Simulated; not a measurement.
Question: Free-standing sheets of Bi2VSe4, MnBi2Te4-type layer and CuF2, flat square MX2-type layer are relaxed with plane-wave PAW r²SCAN+D4. Aligned at the vacuum level, what band offsets and what type of junction result?

Answer: Bi2VSe4: VBM -4.80, CBM -4.22 eV; CuF2: VBM -7.16, CBM -5.17 eV. Valence offset 2.35 eV (Bi2VSe4 higher), conduction offset 0.95 eV (CuF2 lower): type III (broken gap).

Natural alignment of Kohn–Sham levels: no interface dipole, strain or quasiparticle shift.

Spin orders computed, not proven ground states: Bi2VSe4, MnBi2Te4-type layer ferromagnetic; CuF2, flat square MX2-type layer antiferromagnetic. All cells were relaxed under the symmetry of their starts (and spin orders); stability against distortions was not tested throughout. No Hubbard U is applied. Spin–orbit coupling is left out wherever it is not named. Constructed layers (a layer type filled with these elements): Bi2VSe4, MnBi2Te4-type layer; CuF2, flat square MX2-type layer.

Potentials: the later of the program's two PAW sets.
